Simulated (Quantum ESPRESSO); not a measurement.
## Band energies of Na$_{2}$Se

```
CELL_PARAMETERS angstrom
      0.00000     3.38653     3.38653
      3.38653     0.00000     3.38653
      3.38653     3.38653     0.00000
ATOMIC_POSITIONS crystal
  Na 0.25000 0.25000 0.25000
  Na 0.75000 0.75000 0.75000
  Se 0.00000 0.00000 0.00000
```

PBE (stringent potentials; pw.x of Quantum ESPRESSO, ONCV potentials, without SOC); path ΓXWKΓLUWLK,UX; energies in eV from the valence-band maximum.

```
k (1/Å)  point  band 17  band 18  band 19  band 20  band 21  band 22  band 23  band 24
-------  -----  -------  -------  -------  -------  -------  -------  -------  -------
0.00         Γ   -22.51   -10.60     0.00     0.00     0.00     2.11     7.09     7.09
0.23             -22.51   -10.56    -0.45    -0.09    -0.09     2.80     6.73     7.33
0.46             -22.51   -10.46    -1.07    -0.28    -0.28     3.80     6.06     6.57
0.81             -22.51   -10.34    -1.56    -0.51    -0.51     3.59     5.41     7.98
0.93         X   -22.50   -10.33    -1.59    -0.53    -0.53     3.52     5.36     8.34
1.04             -22.50   -10.33    -1.56    -0.58    -0.55     3.64     5.47     8.21
1.28             -22.51   -10.33    -1.31    -0.92    -0.64     4.36     6.25     7.00
1.39         W   -22.51   -10.33    -1.12    -1.12    -0.66     4.60     6.63     6.80
1.72         K   -22.51   -10.33    -1.34    -1.03    -0.41     4.22     5.96     7.61
1.92             -22.51   -10.36    -1.33    -1.00    -0.26     4.96     5.54     7.01
2.11             -22.51   -10.42    -1.32    -0.62    -0.12     4.59     5.84     6.64
2.41             -22.51   -10.54    -0.70    -0.16    -0.02     3.08     6.74     7.10
2.60             -22.51   -10.59    -0.12    -0.02     0.00     2.26     7.03     7.12
2.70         Γ   -22.51   -10.60     0.00     0.00     0.00     2.11     7.09     7.09
2.80             -22.51   -10.59    -0.13    -0.01    -0.01     2.27     7.03     7.13
3.11             -22.52   -10.50    -1.10    -0.08    -0.08     3.50     6.57     7.08
3.31             -22.53   -10.42    -1.58    -0.14    -0.14     4.05     6.42     6.74
3.51         L   -22.53   -10.39    -1.76    -0.16    -0.16     4.20     6.39     6.60
3.62             -22.53   -10.39    -1.73    -0.25    -0.18     4.35     5.98     6.69
3.85             -22.51   -10.36    -1.51    -0.76    -0.29     4.79     5.53     7.14
4.07         U   -22.51   -10.33    -1.34    -1.03    -0.41     4.22     5.96     7.61
4.40         W   -22.51   -10.33    -1.12    -1.12    -0.66     4.60     6.63     6.80
4.59             -22.51   -10.34    -1.32    -0.98    -0.48     4.77     5.84     6.92
4.78             -22.52   -10.37    -1.58    -0.60    -0.27     4.97     5.29     7.10
5.06         L   -22.53   -10.39    -1.76    -0.16    -0.16     4.20     6.39     6.60
5.22             -22.52   -10.38    -1.70    -0.34    -0.19     4.49     5.77     6.78
5.38             -22.51   -10.36    -1.53    -0.72    -0.28     4.83     5.48     7.14
5.63         K   -22.51   -10.33    -1.34    -1.03    -0.41     4.22     5.96     7.61
5.63         U   -22.51   -10.33    -1.34    -1.03    -0.41     4.22     5.96     7.61
5.71             -22.51   -10.33    -1.45    -0.85    -0.46     3.96     5.79     7.87
5.95         X   -22.50   -10.33    -1.59    -0.53    -0.53     3.52     5.36     8.34
```

The PBE gap is direct, 2.11 eV at Γ.

Spin-orbit splittings are left out.

Geometry relaxed with PBEsol.
